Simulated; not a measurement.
BeSe:
Space group F-43m (No. 216); a = 5.178 Å, b = 5.178 Å, c = 5.178 Å, α = 90.00°, β = 90.00°, γ = 90.00°

```json
[
 {"atom": "Se", "site": "4c", "symmetry": "-43m", "x": "0.2500", "y": "0.2500", "z": "0.2500"},
 {"atom": "Be", "site": "4a", "symmetry": "-43m", "x": "0.0000", "y": "0.0000", "z": "0.0000"}
]
```
(The calculation used a cell of 2 atoms; values per cell refer to that cell.)

Relaxed with PBE.

**Question.** Decompose the optical modes at the zone centre into irreducible representations, and say which are infrared and Raman allowed.

**Answer.** Point group -43m: Γ_opt = T2. Infrared: T2. Raman: T2.

**Question.** Assign frequencies (DFPT, the unnamed program at the PBE level (PAW); without the LO–TO term).

**Answer.** T2 492 cm⁻¹.

Symmetry was held in the PBE relaxation; phonons on a q-mesh show no instability.

Potentials: the later of the program's two PAW sets.
